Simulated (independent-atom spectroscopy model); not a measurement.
NaCaScZnSi₄O₁₂: X-ray fluorescence

Material: NaCaScZnSi₄O₁₂, density 3.407 g/cm³ (from a DFT-relaxed cell). Calculated with the Sherman equation for a thick sample under monochromatic light: primary fluorescence only, ideal detector. Only a fixed set of main lines is modelled (Kα, Kβ; from Sc Lℓ, Lη, Lα, Lβ1-4,6,15, Lγ1-3; from Gd Mα and Mβ, which are rough), and Siegbahn partners within 80 eV are merged at their weighted mean. Lines under 1 keV or 0.3 % are left out.

Input settings:

```yaml
task: "xrf"
elements: ["Na", "Ca", "Sc", "Zn", "Si", "O"]
counts: [1, 1, 1, 1, 4, 12]
density: 3.407   # g/cm^3
photon_energy: 22.163   # keV
incidence_angle: 45   # deg
take_off_angle: 45   # deg
```

Conditions: 22.163 keV photons, incidence 45°, take-off 45° from the surface.

```
energy (keV)  assignment  relative intensity  depth (μm)
       3.690    Ca Kα1,2                 1.4         7.1
       4.089    Sc Kα1,2                 2.0         7.0
       4.460    Sc Kβ1,3                0.32         8.8
       8.631    Zn Kα1,2               100.0          37
       9.572    Zn Kβ1,3                17.6          47
```

The depth is the 1/e sampling depth of each line in this geometry.

No peak is listed for Na, Si, O: its lines are not excited, lie outside the range or fall under the cut.
